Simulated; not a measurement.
## HfO$_{2}$: computed property card

HfO$_{2}$:
```
CELL_PARAMETERS angstrom
      5.04570     0.00000     0.00000
      0.00000     9.98148     0.00000
      0.00000     0.00000     5.21790
ATOMIC_POSITIONS crystal
  Hf 0.75422 0.11530 0.46430
  Hf 0.24578 0.88470 0.53570
  Hf 0.74578 0.88470 0.96430
  Hf 0.25422 0.11530 0.03570
  Hf 0.25422 0.38470 0.53570
  Hf 0.74578 0.61530 0.46430
  Hf 0.24578 0.61530 0.03570
  Hf 0.75422 0.38470 0.96430
  O  0.99747 0.47678 0.26159
  O  0.00253 0.52322 0.73841
  O  0.50253 0.52322 0.76159
  O  0.49747 0.47678 0.23841
  O  0.49747 0.02322 0.73841
  O  0.50253 0.97678 0.26159
  O  0.00253 0.97678 0.23841
  O  0.99747 0.02322 0.76159
  O  0.62775 0.29034 0.62496
  O  0.37225 0.70966 0.37504
  O  0.87225 0.70966 0.12496
  O  0.12775 0.29034 0.87504
  O  0.12775 0.20966 0.37504
  O  0.87225 0.79034 0.62496
  O  0.37225 0.79034 0.87504
  O  0.62775 0.20966 0.12496
```

Space group Pbca (No. 61); conventional cell a = 5.046 Å, b = 9.981 Å, c = 5.218 Å, α = β = γ = 90.00°.

Method: plane-wave PAW PBEsol. Structure relaxed to zero pressure with the same functional. Other levels are named where they apply.

### Cell and energy

```yaml
volume_per_atom: 10.95 Å³
density: 10.64 g/cm³
Formation energy from the elements (no fitted shifts): -3.51 eV/atom
```

### Electronic structure

```yaml
band_gap: 4.23 eV (indirect)
valence_band_maximum: at Γ
conduction_band_minimum: off the standard path, at k = (0.354, 0.000, 0.198) in fractions of the reciprocal vectors
smallest_direct_gap_on_the_standard_path: 4.38 eV
electron_effective_mass: 0.93, 0.93, 2.1 mₑ (principal values)
hole_effective_mass: 1.4 along x, 5.8 along y, 1.8 along z (mₑ)
```

### Mechanics

```yaml
Bulk modulus (Birch–Murnaghan fit): 226 GPa
Pressure derivative B′: 3.1
Elastic constants (relaxed ions, GPa): C11 = 387, C22 = 373, C33 = 451, C12 = 134, C13 = 140, C23 = 172, C44 = 135, C55 = 104, C66 = 99.6
mechanical_stability: stable (all eigenvalues of C positive)
hill_bulk_and_shear_moduli: 233 and 117 GPa
Young's modulus: 302 GPa
Poisson's ratio: 0.28
debye_temperature_from_the_elastic_constants: 496 K
```

### Dielectric response

```yaml
Electronic dielectric constant ε∞ (DFPT): 5.03 (xx), 5.29 (yy), 5.17 (zz)
Born charges (a third of the trace): Hf +5.24, O -2.65 to -2.59 e
```

The first step of the workflow began from a Materials Project structure, measured or hypothetical; the Crystallography Open Database files this formula in space group No. 61, but the cells were not matched. It is not the phase usual at ambient conditions (space group No. 14, 29). Symmetry was held in the PBEsol relaxation; whether a distortion lowers the energy is not shown. The run is not spin-polarised. The references are the lowest solids computed at this level, not always the standard phases (solids in place of the gases). Spin–orbit coupling is left out wherever it is not named.

Potentials: the later of the program's two PAW sets.
